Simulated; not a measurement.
A run. Input:

Input:
```yaml
crystal:
  lattice:
    - [0.0, 2.2408456019, 2.2408456019]
    - [2.2408456019, 0.0, 2.2408456019]
    - [2.2408456019, 2.2408456019, 0.0]
  atoms:
    - { symbol: Nb, position: [0.0, 0.0, 0.0] }
    - { symbol: C, position: [0.5, 0.5, 0.5] }
kpoints:
  mp_grid: { grid: [33, 33, 33] }
hamiltonian:
  xc: r2scan
  pseudopotentials: { kind: paw }
scf:
  occupations: { method: fermi_dirac, width: 0.1 }
elastic: { mode: relaxed_ion, stencil: two_point, amplitude: 0.005, f_tol: 0.0005 }
```

Output (shortened):

```
Pseudopotential: Nb, paw, valence charge 13
Pseudopotential: C, paw, valence charge 4
Functional definition: r2SCAN
Crystal: 2 atoms, lattice volume = 22.504 Å³
Basis set: ecut = 500 eV, 537 PW (Γ), exchange–correlation on 96×96×96 points (64 copies of the dense FFT grid, shifted against one another)
Bands: 13, of which v1, the nominal top of the filled ones, is band 9 counted from 1 (8 counted from 0)
Symmetry: 48 space group operations
Space group: Fm-3m (ITA 225), of the structure as read, at distance tolerance 2.8e-5 Å
k-points: 969 of 35937
automatic band count: the SCF goes on with 17 bands, as 13 were too few: the levels above may hold too much charge
SCF 1 converged in 10 iterations: F = -4816.583582 eV  dr2 = 1.48e-15
Crystal: 2 atoms, lattice volume = 22.504 Å³
Bands: 17, of which v1, the nominal top of the filled ones, is band 9 counted from 1 (8 counted from 0)
SCF 2 converged in 2 iterations: F = -4816.583582 eV  dr2 = 3.67e-16
Crystal: 2 atoms, lattice volume = 22.392 Å³
Symmetry: 16 space group operations
k-points: 2601 of 35937
SCF 3 converged in 8 iterations: F = -4816.582308 eV  dr2 = 3.48e-14
Crystal: 2 atoms, lattice volume = 22.617 Å³
Basis set: ecut = 500 eV, 545 PW (Γ), exchange–correlation on 96×96×96 points (64 copies of the dense FFT grid, shifted against one another)
SCF 4 converged in 8 iterations: F = -4816.582488 eV  dr2 = 2.82e-15
Crystal: 2 atoms, lattice volume = 22.504 Å³
Symmetry: 8 space group operations
k-points: 4913 of 35937
SCF 5 converged in 8 iterations: F = -4816.583261 eV  dr2 = 1.99e-14
Crystal: 2 atoms, lattice volume = 22.504 Å³
SCF 6 converged in 7 iterations: F = -4816.583261 eV  dr2 = 1.34e-14
SCF converged after 2 iterations
Free energy (F): -4816.583582 eV
Harris-Foulkes:  -4816.583582 eV  (|F-HF|=0.00e0)
Internal energy: -4816.560384 eV  (E = F + TS)
E sigma→0 (E₀):  -4816.571983 eV
Entropy (-TS):   -0.023197 eV (-11.599 meV/atom)
Fermi energy:    18.768474 eV
--- Per-component energies (eV) ---
  E_band       = -48.246906
  E_kinetic    = 483.409039
  E_local      = -703.517032  (includes V_loc(G=0)·N_el)
  E_nonlocal   = 143.033497
  E_hartree    = 213.620281
  E_xc         = -218.519537
  E_vxc        = -303.540896  (∫ρ·V_xc dr)
  E_paw        = -3189.671796  (= ΣΔE_a)
  E_vpaw       = -112.863642  (= ΣTr[D̂ρ^β])
  E_aug_tail   = 0.000009  (compensation charges beyond the density's cutoff)
  E_vtau       = 17.991557  (kinetic-family band-sum trace: ∫τ·v_τ [+ j·A + Jᵃ·Aᵃ] dr)
  E_ewald      = -1544.697640
  E_core_change = -0.217204  (= ΣΔE_core)
  E_smearing   = -0.023197  (= −TS)
  E_closure    = 0.000000  (closes the sum)
  Σ components = -4816.583582   (vs F -4816.583582, Δ=0.00e0)
--- Forces (eV/Å), atoms counted from 1 ---
  atom   1  Nb     0.00000000     0.00000000     0.00000000
  atom   2  C      0.00000000     0.00000000     0.00000000
  max |Σ_I F_I| component: 0.0 eV/Å
--- Stress (GPa, compression-positive) ---
        0.096155       0.000000       0.000000
        0.000000       0.096155       0.000000
        0.000000       0.000000       0.096155
  P = ⅓ Tr σ = 0.0962 GPa (0.962 kbar)
--- Band table (eV; the first three rows and the last of 969) ---
  k-point 0: bands = ["-38.9625", "-13.9433", "-13.9433", "-13.9433", "4.4689", "17.4367", "17.4367", "17.4367", "18.4027", "18.4027", "18.4027", "19.0735", "19.0735", "26.8283", "29.3757", "41.4441", "41.4441"]
  k-point 1: bands = ["-38.9615", "-13.9516", "-13.9440", "-13.9440", "4.4928", "17.2844", "17.4068", "17.4068", "18.1388", "18.1388", "18.5067", "19.4153", "19.4153", "26.8762", "29.4331", "41.2436", "41.3478"]
  k-point 2: bands = ["-38.9585", "-13.9762", "-13.9462", "-13.9462", "4.5640", "16.9365", "17.2196", "17.2196", "17.8900", "17.8900", "18.7145", "19.9945", "19.9945", "27.0150", "29.6015", "40.7266", "41.0609"]
  k-point 968: bands = ["-38.8143", "-14.4774", "-14.4530", "-14.2507", "6.6062", "13.7911", "14.1493", "14.1924", "20.2109", "20.4455", "22.0779", "24.0654", "24.2725", "32.2036", "32.4298", "33.1358", "36.3760"]
--- Elastic constants: 2 strain directions × 2 members + reference (group order 48) ---
  dense FFT box of the reference and of every strained cell: 24×24×24
  strains applied: 11, 23; error gains: componentwise 1.00 (the most a stress slope's error grows in a printed constant), spectral 1.73 (1 for all six strains …
  C = ∂σ_k/∂η_j (tension-positive GPa; Voigt order 11 22 33 23 13 12):
       674.161    129.630    129.630      0.000      0.000      0.000
       129.630    674.161    129.630      0.000      0.000      0.000
       129.630    129.630    674.161      0.000      0.000      0.000
         0.000      0.000      0.000    182.206      0.000      0.000
         0.000      0.000      0.000      0.000    182.206      0.000
         0.000      0.000      0.000      0.000      0.000    182.206
  reference stress σ⁰ (GPa):     -0.096     -0.096     -0.096      0.000      0.000      0.000
  moduli (Voigt/Reuss/Hill, GPa): K = 311.14/311.14/311.14   G = 218.23/209.99/214.11   E = 522.48   ν = 0.220
  mechanically stable: yes (min eigenvalue of sym C = 182.21 GPa)
  strain η (Voigt 11):  stress-route row diagonal C_11 = 674.16 GPa, energy-path curvature d²(F+E_count+ΔE)/dδ²/Ω₀ = 674.03 GPa
         δ    σ_11 (GPa)             F (eV)   n_scf  n_hpsi   n_pw
    -5.000e-3      -3.5615       -4816.5823085       8  769054    588   relax 0 steps, max|allowed force component| 0.0 eV/Å
     5.000e-3       3.1801       -4816.5824875       8  704338    588   relax 0 steps, max|allowed force component| 0.0 eV/Å
  strain η (Voigt 23):  stress-route row diagonal C_44 = 182.21 GPa, energy-path curvature d²(F+E_count+ΔE)/dδ²/Ω₀ = 182.25 GPa
         δ    σ_23 (GPa)             F (eV)   n_scf  n_hpsi   n_pw
    -5.000e-3      -0.9110       -4816.5832610       8  1482286    588   relax 0 steps, max|allowed force component| 0.0 eV/Å
     5.000e-3       0.9110       -4816.5832610       7  1221434    588   relax 0 steps, max|allowed force component| 0.0 eV/Å
```

Cost: about 11 core-minutes (a rough figure) on shared cores.

Symmetry was held in the r²SCAN relaxation; of distortions, only those at the zone centre were tested. The run is not spin-polarised. As this level gives no gap, shear constants depend on the k-mesh and smearing (Fermi–Dirac, 0.1 eV here). Scalar-relativistic: spin–orbit coupling is off unless named, which matters more the heavier the elements.

Potentials: the later of the program's two PAW sets.

The program is a plane-wave DFT code.
